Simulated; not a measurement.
Density of states of a Al₄Cu₁₁ cell (a crystal with Cu atoms taken out, relaxed), per eV and atom, broadened by Gaussian smearing of width 0.1 eV and averaged over bins of 0.3 eV, from 8 eV under the Fermi level at most up to where the solved bands end.

The calculation used DFT PBE, scalar-relativistic, plane waves, PAW.

Plane waves to 420 eV, a k mesh through Γ of 6×6×7 on the computed 15-atom cell and Gaussian smearing (0.10 eV); no spin polarisation.

```yaml
crystal:
  lattice:
    - [4.22745, 0.02672, 4.51498]
    - [4.22692, -0.02780, -4.51449]
    - [-4.22785, 5.13896, 0.03099]
  atoms:
    - { symbol: Al, position: [0.84386, 0.17566, 0.00895] }
    - { symbol: Al, position: [0.33375, 0.66557, 0.00896] }
    - { symbol: Al, position: [0.65897, 0.33612, 0.49473] }
    - { symbol: Al, position: [0.16969, 0.82314, 0.49238] }
    - { symbol: Cu, position: [0.08519, 0.41858, 0.50474] }
    - { symbol: Cu, position: [0.58652, 0.91986, 0.50466] }
    - { symbol: Cu, position: [0.91227, 0.58015, 0.99203] }
    - { symbol: Cu, position: [0.41354, 0.08463, 0.99773] }
    - { symbol: Cu, position: [0.20753, 0.04286, 0.25291] }
    - { symbol: Cu, position: [0.71052, 0.54578, 0.25290] }
    - { symbol: Cu, position: [0.45461, 0.29373, 0.75013] }
    - { symbol: Cu, position: [0.95682, 0.79587, 0.75014] }
    - { symbol: Cu, position: [0.79187, 0.95802, 0.24947] }
    - { symbol: Cu, position: [0.04638, 0.20820, 0.75419] }
    - { symbol: Cu, position: [0.53960, 0.70666, 0.74582] }
```

```tsv
E − E_F (eV)	total	Cu 3d	Al 3p	Cu 4s	Al 3s
-7.90	0.137	0.007	0.029	0.061	0.038
-7.60	0.178	0.014	0.037	0.071	0.054
-7.30	0.184	0.019	0.036	0.067	0.060
-7.00	0.243	0.036	0.040	0.074	0.089
-6.70	0.229	0.048	0.036	0.055	0.086
-6.40	0.208	0.056	0.040	0.043	0.066
-6.10	0.234	0.064	0.071	0.062	0.034
-5.80	0.362	0.127	0.104	0.083	0.043
-5.50	0.457	0.212	0.108	0.082	0.051
-5.20	0.507	0.289	0.100	0.074	0.039
-4.90	0.689	0.467	0.102	0.090	0.025
-4.60	1.292	1.041	0.117	0.111	0.014
-4.30	2.056	1.839	0.124	0.069	0.010
-4.00	2.773	2.565	0.122	0.049	0.013
-3.70	2.550	2.386	0.091	0.035	0.015
-3.40	2.763	2.626	0.084	0.023	0.011
-3.10	3.115	2.988	0.073	0.025	0.012
-2.80	3.161	3.057	0.051	0.023	0.015
-2.50	3.052	2.938	0.047	0.031	0.021
-2.20	1.951	1.807	0.060	0.050	0.021
-1.90	0.578	0.398	0.082	0.054	0.029
-1.60	0.432	0.241	0.097	0.050	0.028
-1.30	0.445	0.197	0.134	0.055	0.032
-1.00	0.377	0.143	0.127	0.049	0.030
-0.70	0.341	0.110	0.125	0.047	0.028
-0.40	0.287	0.077	0.113	0.040	0.024
-0.10	0.346	0.079	0.141	0.050	0.030
0.20	0.334	0.070	0.130	0.051	0.033
0.50	0.284	0.052	0.116	0.043	0.026
0.80	0.240	0.040	0.101	0.036	0.020
1.10	0.286	0.044	0.127	0.037	0.022
1.40	0.177	0.024	0.077	0.026	0.013
1.70	0.231	0.028	0.093	0.039	0.018
2.00	0.235	0.026	0.085	0.044	0.023
```

The columns after the total are the largest Löwdin projections on the valence shells of the potentials, so they needn't add up, and the weight of a shell that a potential lacks goes to other orbitals. The cell has no gap on the mesh.

Cost: 2 runs of about 14 core-minutes in all (earlier runs that led there not counted), on Arm Neoverse V2 (shared hosts).